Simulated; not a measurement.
With the unnamed program at the PBE level (PAW), CoPtO₂ in the trigonal phase (R-3m; Pt on 3a, Co on 3b, O on 6c) relaxes to a = 2.854 Å, c = 17.901 Å. Pt has 2 nearest neighbours from 2.01 Å (linear); Co has 6 nearest neighbours from 1.91 Å (octahedral); O has 4 nearest neighbours from 1.91 Å (tetrahedral). Its formation energy from the elements is -0.82 eV/atom, with no fitted shifts.

Electronic character: metallic (no gap). The magnetic state found is non-magnetic (starting moments vanished).

The bulk modulus is 226 GPa.

Symmetry was held in the PBE relaxation. The workflow began spin-polarised and lost its moments. No Hubbard U is applied. The compound may be a true metal, but semilocal functionals without U, or a wrong spin order, can also close a gap. The references are the lowest solids computed at this level, not always the standard phases (solids in place of the gases). Scalar-relativistic: spin–orbit coupling is off unless named, which matters more the heavier the elements.

Potentials: the later of the program's two PAW sets.
